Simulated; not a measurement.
How far is this CaSb₂ from the hull?

Computed with DFT PBE, scalar-relativistic, plane waves, PAW. All cells share a 420 eV cutoff and Γ-centred k meshes spaced at most about 0.3 Å⁻¹ (about 0.25 or finer for metals, 2π included). No spin polarisation.

The zero of energy is the elements' standard structures at the same level; no fitted shifts are applied.

These are static total energies at zero pressure. These runs have no spin–orbit coupling, which can matter for Sb.

The competitors are the elements and 4 reference phases of this chemical system (from databases or known types: Ca11Sb10, Ca2Sb, Ca5Sb3, CaSb2), relaxed at the same level; other known phases may be missing.

The candidate was reached from: Ca between sheets of the Te type, stage 1.

```
CELL_PARAMETERS angstrom
3.32857 0.00000 0.00000
0.00000 4.67473 0.00000
0.00000 0.00000 6.23853
ATOMIC_POSITIONS crystal
Ca 0.50000 0.50000 0.00000
Sb 0.00000 0.00000 0.73753
Sb 0.00000 0.00000 0.26247
```

Task: Is it stable, and against what?

Result: Not the lowest form: another structure of the same formula lies lower. Its formation energy is -0.492 eV/atom. The lowest competing phase at this composition is this:

```
phase      space group             source  share of atoms  ΔE_f (eV/atom)
CaSb2  P2_1/m (No. 11)  Materials Project          1.0000          -0.619
```

The candidate lies 127 meV/atom above this phase (128 meV/atom from unrounded values). The candidate matches no cell in the subsets of the Crystallography Open Database and the Materials Project at hand. It is metastable at best. Whether it is a true minimum wasn't tested by phonons. It holds Sb–Sb pairs (shortest 2.96 Å).
